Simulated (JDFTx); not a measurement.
An input for JDFTx (a modified build) (Na(0001), linear PCM (GLSSA13), water, 0.1 M KCl; bohr, hartree) and the course of its log:

```
lattice \
  6.9707654147 3.4853827073 0.0000000000 \
  0.0000000000 6.0368599482 0.0000000000 \
  0.0000000000 0.0000000000 63.1168525625
coords-type Lattice
ion Na 0.6666666668 0.6666666668 -0.1407752250 0
ion Na 0.0000000002 0.0000000002 -0.0469250750 0
ion Na 0.6666666668 0.6666666668 0.0469250750 0
ion Na 0.0000000002 0.0000000002 0.1407752250 0
ion-species pseudo/na_pbe_v1.5.upf
elec-cutoff 20 100
elec-ex-corr gga-PBE
coulomb-interaction Slab 001
coulomb-truncation-embed 0 0 0
kpoint-folding 6 6 1
elec-smearing Fermi 0.01
elec-n-bands 28
electronic-scf nIterations 100 energyDiffThreshold 1e-08
fluid LinearPCM
pcm-variant GLSSA13
fluid-solvent H2O
fluid-cation K+ 0.1
fluid-anion Cl- 0.1
fluid-minimize nIterations 400 knormThreshold 1e-11
wavefunction read vac.wfns
elec-initial-eigenvals vac.eigenvals
dump-name f0.$VAR
dump End State Ecomponents EigStats BandEigs Forces ElecDensity IonicPositions Fillings Kpoints Dtot FluidDebug BoundCharge FluidDensity
```

```
[one cycle in 5 is shown, and the last three; fluid-solver lines are left out]
	FillingsUpdate:  mu: -0.083422854  nElectrons: 36.000000
SCF: Cycle:  0   F: -190.691069676282012   dF: -1.046e-03   |Residual|: 3.206e-03   |deigs|: 9.298e-04
	FillingsUpdate:  mu: -0.062992525  nElectrons: 36.000000
SCF: Cycle:  5   F: -190.691033062148222   dF: +1.055e-03   |Residual|: 3.613e-03   |deigs|: 3.751e-03
	FillingsUpdate:  mu: -0.062061706  nElectrons: 36.000000
SCF: Cycle: 10   F: -190.689460324406241   dF: -1.689e-03   |Residual|: 5.291e-03   |deigs|: 3.612e-03
	FillingsUpdate:  mu: -0.078844465  nElectrons: 36.000000
SCF: Cycle: 15   F: -190.691867256424274   dF: +3.462e-04   |Residual|: 4.530e-03   |deigs|: 3.755e-03
	FillingsUpdate:  mu: -0.074557695  nElectrons: 36.000000
SCF: Cycle: 20   F: -190.692025462994934   dF: +3.168e-04   |Residual|: 1.778e-03   |deigs|: 2.688e-03
	FillingsUpdate:  mu: -0.074430048  nElectrons: 36.000000
SCF: Cycle: 25   F: -190.692253125673972   dF: -2.280e-04   |Residual|: 1.739e-03   |deigs|: 1.371e-03
	FillingsUpdate:  mu: -0.068098510  nElectrons: 36.000000
SCF: Cycle: 30   F: -190.692961060683501   dF: -2.919e-03   |Residual|: 1.191e-03   |deigs|: 9.344e-03
	FillingsUpdate:  mu: -0.065425235  nElectrons: 36.000000
SCF: Cycle: 35   F: -190.692070101449275   dF: +6.829e-04   |Residual|: 2.207e-03   |deigs|: 7.380e-03
	FillingsUpdate:  mu: -0.064620691  nElectrons: 36.000000
SCF: Cycle: 40   F: -190.691744371484219   dF: -7.033e-04   |Residual|: 2.473e-03   |deigs|: 8.521e-04
	FillingsUpdate:  mu: -0.058386956  nElectrons: 36.000000
SCF: Cycle: 45   F: -190.690521281170504   dF: +7.359e-04   |Residual|: 3.885e-03   |deigs|: 2.005e-03
	FillingsUpdate:  mu: -0.064384719  nElectrons: 36.000000
SCF: Cycle: 50   F: -190.693225404204981   dF: -3.654e-04   |Residual|: 9.861e-04   |deigs|: 3.317e-03
	FillingsUpdate:  mu: -0.064443244  nElectrons: 36.000000
SCF: Cycle: 55   F: -190.693203517948461   dF: -2.551e-04   |Residual|: 1.011e-03   |deigs|: 3.626e-03
	FillingsUpdate:  mu: -0.058200301  nElectrons: 36.000000
SCF: Cycle: 60   F: -190.678466512354163   dF: +1.448e-02   |Residual|: 9.483e-03   |deigs|: 1.098e-02
	FillingsUpdate:  mu: -0.060393189  nElectrons: 36.000000
SCF: Cycle: 65   F: -190.689585079966093   dF: +3.593e-03   |Residual|: 5.396e-03   |deigs|: 3.770e-03
	FillingsUpdate:  mu: -0.064678027  nElectrons: 36.000000
SCF: Cycle: 70   F: -190.693261263082036   dF: -8.380e-05   |Residual|: 1.266e-03   |deigs|: 5.570e-04
	FillingsUpdate:  mu: -0.063882295  nElectrons: 36.000000
SCF: Cycle: 75   F: -190.693438205784616   dF: -1.247e-04   |Residual|: 1.542e-03   |deigs|: 1.398e-03
	FillingsUpdate:  mu: -0.063359625  nElectrons: 36.000000
SCF: Cycle: 80   F: -190.693349437397586   dF: -3.117e-05   |Residual|: 1.629e-03   |deigs|: 4.002e-04
	FillingsUpdate:  mu: -0.062192195  nElectrons: 36.000000
SCF: Cycle: 85   F: -190.693143237847465   dF: +9.357e-05   |Residual|: 2.080e-03   |deigs|: 1.388e-03
	FillingsUpdate:  mu: -0.062940484  nElectrons: 36.000000
SCF: Cycle: 90   F: -190.693131042311165   dF: +4.519e-05   |Residual|: 1.246e-03   |deigs|: 6.520e-04
	FillingsUpdate:  mu: -0.061124970  nElectrons: 36.000000
SCF: Cycle: 95   F: -190.691904268392705   dF: +7.974e-04   |Residual|: 2.553e-03   |deigs|: 2.415e-03
	FillingsUpdate:  mu: -0.061622990  nElectrons: 36.000000
SCF: Cycle: 97   F: -190.692171877183966   dF: +8.968e-04   |Residual|: 2.268e-03   |deigs|: 6.386e-03
	FillingsUpdate:  mu: -0.060119641  nElectrons: 36.000000
SCF: Cycle: 98   F: -190.691061436135612   dF: +1.110e-03   |Residual|: 3.463e-03   |deigs|: 2.244e-03
	FillingsUpdate:  mu: -0.062783726  nElectrons: 36.000000
SCF: Cycle: 99   F: -190.692918985715011   dF: -1.858e-03   |Residual|: 1.525e-03   |deigs|: 5.785e-03
SCF: None of the convergence criteria satisfied after 100 iterations.
IonicMinimize: Iter:   0  F: -190.692918985715011  |grad|_K:  0.000e+00
IonicMinimize: Converged (|grad|_K<1.000000e-04).
```

This run gave no converged result. The electronic loop ended without meeting its threshold, so the last energy, levels and forces aren't results.
